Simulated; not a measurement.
Formation energy of AcPb3 (TiAl3-type structure)

Method: PBEsol, scalar-relativistic; no spin polarisation; PAW, 600 eV, Γ-centred 10×10×10 mesh, 0.05 eV Gaussian smearing. The datasets are the program's generated set soft_2.

The structure was built from a prototype; whether the compound forms in it isn't claimed.

The structure is tetragonal, space group I4/mmm (No. 139). The conventional cell has a = 4.925 Å, b = 4.925 Å, c = 10.277 Å, α = 90.00°, β = 90.00°, γ = 90.00°. Ac (site symmetry 4/mmm) is surrounded by 12 Pb at 3.48 to 3.56 Å. Pb (site symmetry 4/mmm) is surrounded by 4 Ac at 3.48 Å and 8 Pb at 3.56 Å. Pb (site symmetry -4m2) has 8 Pb at 3.48 to 3.56 Å and 4 Ac at 3.56 Å as nearest neighbours. (Shells end 15 % past the nearest neighbour.)

The elements were computed in their standard states with the same datasets, cutoff and functional (metals past bismuth relaxed, though not below 94.5 % of their measured volumes, the rest of the way estimated from pressure and bulk modulus). Total energies depend on the potentials used, so only differences within one code and one set of settings carry meaning.

Energy of the relaxed cell (4 atoms, smearing extrapolated to zero): -51124.667 eV. Elements, in eV/atom: Ac -15858.377, Pb -11754.948.

Task: What is the formation energy?

Result: [-51124.667 − (1 × -15858.377 + 3 × -11754.948)] / 4 = -0.36 eV/atom, or -35 kJ per mole of atoms.

The value is for 0 K, without zero-point energy. A negative value shows stability against the elements alone, not against other compounds or structures.

With 63 valence electrons in the calculation's cell and no magnetic order, the bands, two electrons each, can't all be full or empty: band theory demands a metal.

No spin–orbit coupling, a notable omission for heavy elements.

Time and hardware: the PBEsol single point behind this (4 atoms in its input) needed 68 s of wall time on 4 threads (processor not recorded). The program was a development build.
